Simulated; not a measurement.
SnSb$_{2}$Te$_{4}$ in space group R-3m (No. 166; Sn on 3a, Sb on 6c, Te on 6c, Te on 6c), DFT-PBE with PAW potentials, all energies at zero smearing, with the estimated change up to a 700 eV cutoff added, with one set of potentials and settings (totals compare only within such a set). Cell of 7 atoms (1 Sn, 2 Sb, 4 Te): -46914.256 eV.

| element | reference phase | E (eV/atom) |
|---|---|---|
| Sn | Fd-3m, 2 atoms in the cell | -6024.2128 |
| Sb | R-3m, 2 atoms in the cell | -6484.4916 |
| Te | P3_221, 3 atoms in the cell | -6979.9590 |

Formation energy per atom, worked out: (-46914.256 − 1×(-6024.2128) − 2×(-6484.4916) − 4×(-6979.9590))/7 = -0.175 eV/atom (-17 kJ per mol of atoms), at 0 K, without zero-point energy or fitted corrections.

The first step of the workflow began from a Materials Project structure, measured or hypothetical; the Crystallography Open Database files this formula in space group No. 166, but the cells were not matched. Whether it is the stable phase at ambient conditions was not checked. Symmetry was held in the PBE relaxation; its stability against distortions is not shown here. A crystal of weakly bound layers computed without a dispersion correction: the cell and the soft elastic constants depend strongly on that. The references are the lowest solids computed at this level, not always the standard phases. Scalar-relativistic: spin–orbit coupling is off unless named, which matters more the heavier the elements.

Potentials: the later of the program's two PAW sets.
